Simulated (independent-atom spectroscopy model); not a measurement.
Calculated for a thin film: kinematic factor at the mean atomic weight, Rutherford cross section in the laboratory frame with L'Ecuyer screening, area = atoms × cross section. Energy loss, isotope splitting and nuclear resonances are left out, resolution is ideal, and atoms about as light as the ion give no peak. Conditions: 2 MeV ⁴He ions, scattering angle 170°.

Question: Which composition gives this spectrum?

```
energy (keV)  relative intensity
        1275                13.1
        1557                12.9
        1850               100.0
```

In this model the signal per atom, relative to the largest, is 0.0436 for the peak at 1275, 0.129 for the peak at 1557, 1.00 for the peak at 1850.

A. TlCuCl₃
B. Tl₂Cu₃Cl₆
C. Tl₂CuCl₄
D. Tl₂CuCl₃

Answer: A. Assignments: 1275 Cl, 1557 Cu, 1850 Tl. Intensity over signal per atom gives Cl 13.1/0.0436 ≈ 300, Cu 12.9/0.129 ≈ 100, Tl 100.0/1.00 ≈ 100, in the ratio 3 : 1 : 1.
